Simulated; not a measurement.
Simulated powder pattern, neutron, λ = 1.5401 Å (kinematic, ideal powder, no thermal factors, coherent scattering alone; the 30 strongest lines at most, above 1 %, up to 2θ = 90°):

| 2θ (°) | I/Imax (%) |
|---|---|
| 28.82 | 3.6 |
| 33.40 | 95 |
| 47.95 | 100 |
| 56.91 | 3.2 |
| 59.69 | 47 |
| 70.15 | 28 |
| 77.54 | 2.1 |
| 79.95 | 95 |
| 89.46 | 86 |

The pattern belongs to a structure relaxed with PBE in a plane-wave PAW code.

Question: Which of these materials gives this?
A. SrO, rock salt
B. YN, rock salt
C. BeS, wurtzite
D. BeTe, rock salt

Answer: D, BeTe, rock salt

Question: Give the lattice parameters.

Answer: a = 5.360 Å.

Space group Fm-3m (rock salt). The start of the workflow was typed in or built on a structure type; neither database checked (COD, Materials Project) lists it. COD files the formula under space group No. 216, so this cell is another polymorph or a model. Whether it is the stable phase at ambient conditions was not checked. The cell was relaxed with PBE under the symmetry of its start; its stability against distortions is not shown here. Its formation energy is positive at this level, so the cell may be metastable or incomplete. Scalar-relativistic: spin–orbit coupling is off unless named, which matters more the heavier the elements.

Potentials: the earlier of the program's two PAW sets.
